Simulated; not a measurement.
Cd₂SeS:
```cif
data_Cd2SSe
_chemical_formula_sum 'Cd2 Se1 S1'
_space_group_name_H-M_alt 'P3m1'
_space_group_IT_number 156
_space_group_name_Hall 'P 3 -2"'
_cell_length_a 4.24928
_cell_length_b 4.24928
_cell_length_c 6.92893
_cell_angle_alpha 90.000
_cell_angle_beta 90.000
_cell_angle_gamma 120.000
loop_
_atom_site_label
_atom_site_type_symbol
_atom_site_symmetry_multiplicity
_atom_site_Wyckoff_symbol
_atom_site_fract_x
_atom_site_fract_y
_atom_site_fract_z
_atom_site_occupancy
Cd1 Cd 1 a 0.00000 0.00000 0.48934 1
Cd2 Cd 1 b 0.33333 0.66667 0.01054 1
Se1 Se 1 b 0.33333 0.66667 0.62645 1
S1 S 1 a 0.00000 0.00000 0.12167 1
```

Relaxed at zero pressure with DFT-r²SCAN with PAW potentials.

Task: The volume is lowered by 6 % and shape and atoms relax at that volume. What pressure results, and how do the axes share the change?

Result: 3.9 GPa; a -2.1 %, b -2.1 %, c -1.9 %; the energy rises by 19 meV/atom.

Task: The gap sampled on the k-mesh is 1.22 eV before. And after?

Result: 1.35 eV.

Task: Give the new structure.

Result: 
Space group P3m1 (No. 156); a = 4.161 Å, b = 4.161 Å, c = 6.794 Å, α = 90.00°, β = 90.00°, γ = 120.00°

```tsv
atom	site	symmetry	x	y	z
Cd	1a	3m.	0.0000	0.0000	0.4884
Cd	1b	3m.	0.3333	0.6667	0.0110
Se	1b	3m.	0.3333	0.6667	0.6275
S	1a	3m.	0.0000	0.0000	0.1210
```

The phase is kept; no other phase was compared at this pressure.

The first step of the workflow began from a Materials Project structure, measured or hypothetical; the Crystallography Open Database copy checked does not list it. Whether it is the stable phase at ambient conditions was not checked. The cell was relaxed with r²SCAN under the symmetry of its start; its stability against distortions is not shown here. Scalar-relativistic: spin–orbit coupling is off unless named, which matters more the heavier the elements.

Potentials: the later of the program's two PAW sets.
